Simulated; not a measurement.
# How far is this TiTlSb2 from the hull?

The calculation used DFT PBE, scalar-relativistic, plane waves, PAW. Settings: cutoff 420 eV, Γ-centred meshes spaced at most about 0.3 Å⁻¹, and about 0.25 Å⁻¹ or finer for metals (2π included), Gaussian smearing. Spin is collinear in cells that carry moments; the others ran without spin or lost their moments.

Energies over the elements count from the elements' standard structures at the same level, with no fitted energy shifts.

Temperature and zero-point effects are left out. Spin–orbit coupling, which can matter for Sb and Tl, is left out. The magnetic state reached may not be the lowest.

The competitors are the elements and 9 reference phases of this chemical system (from databases or known types, among them Ti2Sb, Ti3Sb, Ti3Tl, Ti5Sb3, TiSb, TiSb2), relaxed at the same level; some compounds that the Crystallography Open Database lists aren't among them, so the margin is a lower bound.

The candidate was reached from: ordered mixture on the anion sites of caesium chloride.

Space group P4/mmm (No. 123). a = 5.081 Å, b = 5.081 Å, c = 3.800 Å, α = 90.00°, β = 90.00°, γ = 90.00°
| atom | site | symmetry | x | y | z |
| --- | --- | --- | --- | --- | --- |
| Tl | 1d | 4/mmm | 0.5000 | 0.5000 | 0.5000 |
| Ti | 1b | 4/mmm | 0.0000 | 0.0000 | 0.5000 |
| Sb | 2f | mmm. | 0.0000 | 0.5000 | 0.0000 |

Question: Is it stable, and against what?

Answer: Not stable. Its formation energy is 0.195 eV/atom. The lowest competing mixture at this composition is this:

```tsv
phase	space group	source	share of atoms	ΔE_f (eV/atom)
Tl	-	element	0.2500	-0.0014
TiSb2	I4/mcm (No. 140)	COD	0.7500	-0.393
```

The lowest database cell of Tl (-0.0014) lies slightly below the reference, hence the non-zero entry.

The mixture lies at -0.295 eV/atom, and the candidate lies at least 0.49 eV/atom above it. The candidate matches no cell in the subsets of the Crystallography Open Database and the Materials Project at hand. The margin is far too high for a likely synthesis. It carries parallel moments up to 0.9 μB.
